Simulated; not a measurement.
**KScS2: vacancy hop by nudged elastic band**

Launch command:

```bash
dft run input.yaml --threads 4 --pin off --max-ram 8192MiB --backend cpu --events-out ev --progress --plain --runs-dir out
```

Input:

```yaml
crystal:
  lattice:
    - [7.64405807, 5.8e-07, 1.8e-07]
    - [-5.7330443, 9.92992228, -1.95e-06]
    - [0.0, -2.20664816, 7.26138041]
  atoms:
    - { symbol: K, position: [-0.00213796, -0.00177255, 0.00145803] }
    - { symbol: Sc, position: [0.25433203, 0.0020211, 0.49942777] }
    - { symbol: S, position: [0.11555356, 0.15610307, 0.69363615] }
    - { symbol: S, position: [0.38328704, 0.17586667, 0.30405004] }
    - { symbol: K, position: [-0.0058803, 0.33055787, -0.00187998] }
    - { symbol: Sc, position: [0.25932693, 0.33756294, 0.49326918] }
    - { symbol: S, position: [0.11916793, 0.49285904, 0.69836941] }
    - { symbol: S, position: [0.38326977, 0.51152879, 0.30533565] }
    - { symbol: K, position: [-0.00034914, 0.66561101, 0.00127724] }
    - { symbol: Sc, position: [0.25069824, 0.66393035, 0.5027681] }
    - { symbol: S, position: [0.11146696, 0.81584495, 0.68822166] }
    - { symbol: S, position: [0.38312935, 0.84625477, 0.30400024] }
    - { symbol: K, position: [0.49579946, -0.00049629, -0.00026304] }
    - { symbol: S, position: [0.61893313, 0.15662593, 0.69254856] }
    - { symbol: S, position: [0.88484137, 0.17759565, 0.30741755] }
    - { symbol: K, position: [0.497668, 0.33440127, 0.0004188] }
    - { symbol: Sc, position: [0.74064435, 0.3334379, 0.499212] }
    - { symbol: S, position: [0.61354043, 0.48939369, 0.68880592] }
    - { symbol: S, position: [0.88644621, 0.5105586, 0.30324928] }
    - { symbol: K, position: [0.50138131, 0.66535571, -0.00163972] }
    - { symbol: Sc, position: [0.74992959, 0.66897176, 0.49596648] }
    - { symbol: S, position: [0.61826651, 0.82377508, 0.69396666] }
    - { symbol: S, position: [0.88632525, 0.8471499, 0.30508899] }
kpoints:
  mp_grid: { grid: [2, 2, 2] }
magnetization:
  spin_polarized: false
scf:
  occupations: { method: cold, width: 0.15 }
hamiltonian:
  pseudopotentials: { kind: paw }
  xc: pbe
basis:
  ecutwfc: 420
neb:
  images: 3
  relax_end_points: true
  climbing: true
  f_tol: 0.1
  max_iterations: 40
  order_check: false
  final_atoms:
    - { symbol: K, position: [-0.00213796, -0.00177255, 0.00145803] }
    - { symbol: Sc, position: [0.25433203, 0.0020211, 0.49942777] }
    - { symbol: S, position: [0.11555356, 0.15610307, 0.69363615] }
    - { symbol: S, position: [0.38328704, 0.17586667, 0.30405004] }
    - { symbol: K, position: [-0.0058803, 0.33055787, -0.00187998] }
    - { symbol: Sc, position: [0.25932693, 0.33756294, 0.49326918] }
    - { symbol: S, position: [0.11916793, 0.49285904, 0.69836941] }
    - { symbol: S, position: [0.38326977, 0.51152879, 0.30533565] }
    - { symbol: K, position: [-0.00034914, 0.66561101, 0.00127724] }
    - { symbol: Sc, position: [0.25069824, 0.66393035, 0.5027681] }
    - { symbol: S, position: [0.11146696, 0.81584495, 0.68822166] }
    - { symbol: S, position: [0.38312935, 0.84625477, 0.30400024] }
    - { symbol: K, position: [0.49579946, -0.00049629, -0.00026304] }
    - { symbol: S, position: [0.61893313, 0.15662593, 0.69254856] }
    - { symbol: S, position: [0.88484137, 0.17759565, 0.30741755] }
    - { symbol: K, position: [0.497668, 0.33440127, 0.0004188] }
    - { symbol: Sc, position: [0.74064435, 0.3334379, 0.499212] }
    - { symbol: S, position: [0.61354043, 0.48939369, 0.68880592] }
    - { symbol: S, position: [0.88644621, 0.5105586, 0.30324928] }
    - { symbol: K, position: [0.50138131, 0.66535571, -0.00163972] }
    - { symbol: Sc, position: [0.75078366, 0.99856586, 0.49786839] }
    - { symbol: S, position: [0.61826651, 0.82377508, 0.69396666] }
    - { symbol: S, position: [0.88632525, 0.8471499, 0.30508899] }
```

Origin of the cell: a database entry, scaled a little.

The cell is 2×3×1 cells of KScS2 with one Sc taken out; atom 21 (Sc) hops into the empty site, 3.77 Å away before the end points are relaxed. All atoms were shaken by about 0.02 Å first.

Output (shortened):

```
Warning: neb: disabling space-group detection — the band's intermediate images generally break the endpoint symmetry, so no spatial operation reduces the k-mesh or symmetrises the density, ex […]
Pseudopotentials: kind: paw
Pseudopotential: K, paw, valence charge 9, recommended cutoff 420 eV (normal), K.paw
Pseudopotential: Sc, paw, valence charge 11, recommended cutoff 420 eV (normal), Sc.paw
Pseudopotential: S, paw, valence charge 6, recommended cutoff 420 eV (normal), S.paw
Functional definition: PBE
  exchange = pbe_x(kappa = kappa, mu = beta*pi^2/3)
  correlation = pbe_c(beta = beta)
parallel-image band execution: 3 concurrent image workers
NEB image 0
Crystal: 23 atoms, lattice volume = 551.174 Å³
Basis set: ecut = 420 eV, 10741 PW (Γ), exchange–correlation on 108×160×108 points (8 copies of the dense FFT grid, shifted against one another)
[… 9 lines left out …]
Initial density: superposition of atomic densities (neutral atoms: chi_scale 0, normalization atom), corrected by the library's trained network
Functional: x = pbe(κ = 0.804, μ = 0.219515), c = pbe(β = 0.066725)
SCF iter   1: F=—  HF=-30763.739186 eV  Δρ=3.72e-3  dr2=1.70e-1
SCF iter   2: F=—  HF=-30763.708654 eV  S|Δr|=    0.00e0  Δρ=1.61e-3  dr2=2.34e-2
SCF iter   3: F=—  HF=-30763.708693 eV  S|Δr|=    0.00e0  Δρ=1.21e-3  dr2=2.02e-2
[… 5 lines left out …]
SCF iter   9: F=—  HF=-30763.705057 eV  S|Δr|=    0.00e0  Δρ=7.25e-6  dr2=4.66e-7
SCF iter  10: F=—  HF=-30763.705058 eV  S|Δr|=    0.00e0  Δρ=3.22e-6  dr2=1.15e-7
SCF iter  11: F=-30763.705058 eV  HF=-30763.705058 eV  S|Δr|=    0.00e0  Δρ=1.80e-6  dr2=2.95e-8
NEB iter   1: max|band force component| = 1.152e1 eV/Å  barrier→ = 8.8088 eV  barrier← = 8.8090 eV  Δτ_max = 0.2000 Å  (64 SCF iters)
NEB iter   2: max|band force component| = 5.398e0 eV/Å  barrier→ = 4.0881 eV  barrier← = 4.0883 eV  Δτ_max = 0.1988 Å  (39 SCF iters)
NEB iter   3: max|band force component| = 1.498e0 eV/Å  barrier→ = 2.3181 eV  barrier← = 2.3183 eV  Δτ_max = 0.1947 Å  (38 SCF iters)
NEB iter   4: max|band force component| = 6.284e-1 eV/Å  barrier→ = 1.8893 eV  barrier← = 1.8895 eV  Δτ_max = 0.1071 Å  (36 SCF iters)
NEB iter   5: max|band force component| = 1.692e-1 eV/Å  barrier→ = 1.7777 eV  barrier← = 1.7779 eV  CI = image 2  Δτ_max = 0.0827 Å  (38 SCF iters)
NEB iter   6: max|band force component| = 1.130e-1 eV/Å  barrier→ = 1.7484 eV  barrier← = 1.7486 eV  CI = image 2  Δτ_max = 0.0759 Å  (34 SCF iters)
NEB iter   7: max|band force component| = 1.256e-1 eV/Å  barrier→ = 1.7233 eV  barrier← = 1.7235 eV  CI = image 2  Δτ_max = 0.0380 Å  (38 SCF iters)
NEB iter   8: max|band force component| = 1.321e-1 eV/Å  barrier→ = 1.7054 eV  barrier← = 1.7057 eV  CI = image 2  Δτ_max = 0.0756 Å  (34 SCF iters)
NEB iter   9: max|band force component| = 1.824e-1 eV/Å  barrier→ = 1.6617 eV  barrier← = 1.6619 eV  CI = image 2  Δτ_max = 0.1499 Å  (43 SCF iters)
NEB iter  10: max|band force component| = 3.330e-1 eV/Å  barrier→ = 1.5475 eV  barrier← = 1.5477 eV  CI = image 2  Δτ_max = 0.0760 Å  (39 SCF iters)
[… 15 lines left out …]
NEB iter  26: max|band force component| = 2.474e0 eV/Å  barrier→ = 0.6566 eV  barrier← = 0.6568 eV  CI = image 2  Δτ_max = 0.2000 Å  (37 SCF iters)
NEB iter  27: max|band force component| = 1.259e0 eV/Å  barrier→ = 1.0452 eV  barrier← = 1.0454 eV  CI = image 3  Δτ_max = 0.2000 Å  (40 SCF iters)
NEB iter  28: max|band force component| = 7.718e-1 eV/Å  barrier→ = 1.0269 eV  barrier← = 1.0271 eV  CI = image 3  Δτ_max = 0.1810 Å  (40 SCF iters)
NEB iter  29: max|band force component| = 2.096e0 eV/Å  barrier→ = 0.7611 eV  barrier← = 0.7613 eV  CI = image 2  Δτ_max = 0.2000 Å  (38 SCF iters)
NEB iter  30: max|band force component| = 1.579e0 eV/Å  barrier→ = 0.8144 eV  barrier← = 0.8146 eV  CI = image 2  Δτ_max = 0.2000 Å  (43 SCF iters)
NEB iter  31: max|band force component| = 5.749e-1 eV/Å  barrier→ = 0.8408 eV  barrier← = 0.8411 eV  CI = image 2  Δτ_max = 0.1284 Å  (36 SCF iters)
NEB iter  32: max|band force component| = 1.136e0 eV/Å  barrier→ = 0.8083 eV  barrier← = 0.8085 eV  CI = image 2  Δτ_max = 0.0641 Å  (36 SCF iters)
NEB iter  33: max|band force component| = 1.248e-1 eV/Å  barrier→ = 0.7961 eV  barrier← = 0.7963 eV  CI = image 2  Δτ_max = 0.0923 Å  (32 SCF iters)
NEB iter  34: max|band force component| = 1.531e-1 eV/Å  barrier→ = 0.7786 eV  barrier← = 0.7788 eV  CI = image 2  Δτ_max = 0.0345 Å  (35 SCF iters)
NEB iter  35: max|band force component| = 9.781e-2 eV/Å  barrier→ = 0.7747 eV  barrier← = 0.7749 eV  CI = image 2  Δτ_max = 0.0000 Å  (30 SCF iters)
--- NEB band (5 images, 35 band iterations, 1364 SCF iterations, 92 more in tests of the images' electronic states and relaxations of end points) ---
  forward barrier  = 0.774701 eV
  backward barrier = 0.774904 eV
  lagrangian_above_aufbau_ev (what the smearing adds, to first order; not taken off the barriers): saddle image +0.004901 eV, end points -0.003514 and -0.003508 eV
  climbing image's point = of an order that was not read
  energies are F+E_penalty+E_count in eV, relative to image 0
  image     s (Å)  Δ vs image 0  max|band force component| (eV/Å)
      0    0.0000      0.000000                                 —
      1    1.6540     -0.020475                          2.690e-2
  *   2    3.3082      0.774701                          9.781e-2
      3    4.8949      0.101991                          3.170e-2
      4    6.4816     -0.000203                                 —
```

The converged band:

```json
{"image": "0", "path over all atoms (Å)": "0.00", "ΔF (eV)": "0.000", "Sc x": "1.90", "y": "5.53", "z (Å)": "3.65"}
{"image": "1", "path over all atoms (Å)": "1.65", "ΔF (eV)": "-0.020", "Sc x": "1.52", "y": "6.04", "z (Å)": "3.78"}
{"image": "2", "path over all atoms (Å)": "3.31", "ΔF (eV)": "0.775", "Sc x": "0.95", "y": "7.22", "z (Å)": "3.61"}
{"image": "3", "path over all atoms (Å)": "4.89", "ΔF (eV)": "0.102", "Sc x": "0.24", "y": "8.23", "z (Å)": "3.69"}
{"image": "4", "path over all atoms (Å)": "6.48", "ΔF (eV)": "0.000", "Sc x": "0.01", "y": "8.82", "z (Å)": "3.60"}
```

Highest image (2), forces in eV/Å:

```xyz
23
Lattice="7.644 0.000 0.000 -5.733 9.930 0.000 0.000 -2.207 7.261" Properties=species:S:1:pos:R:3:forces:R:3 pbc="T T T" image=2
K    -0.122    0.167   -0.100    0.001    0.012   -0.017
Sc    1.982   -1.154    3.516    0.022   -0.013    0.011
S    -0.205   -0.254    4.561    0.003   -0.020   -0.002
S     1.834    1.199    2.252   -0.014    0.012    0.009
K    -1.711    3.159   -0.528   -0.002   -0.001   -0.001
Sc    0.030    2.292    3.688    0.017    0.014   -0.008
S    -1.921    3.263    5.055    0.017    0.000   -0.001
S     0.232    4.705    2.613    0.002   -0.006    0.005
K    -3.587    6.588   -0.128    0.004   -0.011    0.015
Sc   -1.943    5.548    3.798    0.001   -0.004    0.010
S    -4.162    6.572    4.754   -0.011    0.017   -0.031
S    -1.585    7.665    2.416   -0.008    0.023   -0.002
K     3.530    0.012    0.149    0.003   -0.010    0.004
S     3.551    0.011    5.158   -0.002   -0.012   -0.002
S     5.498    1.918    2.064   -0.045    0.099   -0.009
K     1.921    3.431    0.260   -0.002    0.003    0.011
Sc    3.628    2.095    3.882   -0.011   -0.003   -0.003
S     1.842    3.149    5.183   -0.017   -0.009    0.007
S     4.473    3.793    2.032    0.048   -0.096    0.000
K     0.059    6.496    0.092   -0.003    0.003   -0.008
Sc    0.953    7.221    3.607    0.009   -0.014   -0.008
S    -0.402    6.528    5.518   -0.010    0.002    0.016
S     2.310    7.859    1.705    0.001    0.014    0.002
```

Barrier of this path: 0.77 eV forwards, 0.77 eV backwards, after 35 band iterations.

Caveats: no moments, though an odd count or open d shells may carry them; the k mesh is coarse if the cell is a metal; a small cell with a neutral vacancy and no spin, whose shape can make like sites unlike; the cell is held at a rescaled volume, and strain moves barriers; the hop was drawn among near neighbours and need not be the easiest path; few images and a loose tolerance, and neither the top nor the ends were tested for their order; the path dips below an end point.

Time: 47 min on 4 threads of Arm Neoverse N1 (shared host), peak memory 2.9 GiB, from the program's own first density.
